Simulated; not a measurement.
# YGe$_{2}$Pd$_{2}$: reading a single point

```
Y Pd Ge
1.0
     0.00000    4.22340    0.00000
     4.22340    0.00000    0.00000
     2.11170    2.11170   -4.86730
Y Pd Ge
1 2 2
Direct
  0.00000 0.00000 0.00000
  0.75000 0.25000 0.50000
  0.25000 0.75000 0.50000
  0.37600 0.37600 0.24800
  0.62400 0.62400 0.75200
```

Level: PBE, no spin polarisation; 420 eV; 9×9×9 Γ-centred mesh; fermi-dirac occupations (width 0.0356 eV); the program, fixed geometry.

**Question.** Is it stable against the elements?

**Answer.** -0.76 eV an atom against the elements' usual phases (free molecules for gases, crystals otherwise, with no correction for O₂ or N₂), so it is bound against them; other compounds may still compete. Relaxing would lower it.

**Question.** How is the charge shared?

**Answer.** Bader charges in e: Y +1.67, Ge -0.13, Pd -0.70. In the mean Y gives up most and Pd takes most.

**Question.** Which atom feels the largest force, and which way?

**Answer.** The largest is on Ge5 (and as large on other atoms): 0.75 eV/Å, components (0.00, 0.00, -0.75). It makes 0° with the line to a nearest neighbour, Ge4 at 2.41 Å, pointing towards it.

**Question.** What does the stress say?

**Answer.** The pressure is 10.5 GPa (compression positive), so with the atoms held at these fractions the cell would first expand.

**Question.** Is there a gap?

**Answer.** It is a metal, with about 2.3 states/eV a cell as the mean within 0.25 eV of the Fermi level, mostly Y d (31 %), Ge p (30 %) and Pd d (29 %).

Origin: a known structure type with other elements, at an estimated volume, so it need not be a known compound.

Run time: the run behind this (5 atoms in its input) took 73 s (wall time) on one thread (processor not recorded). The program was a development build.
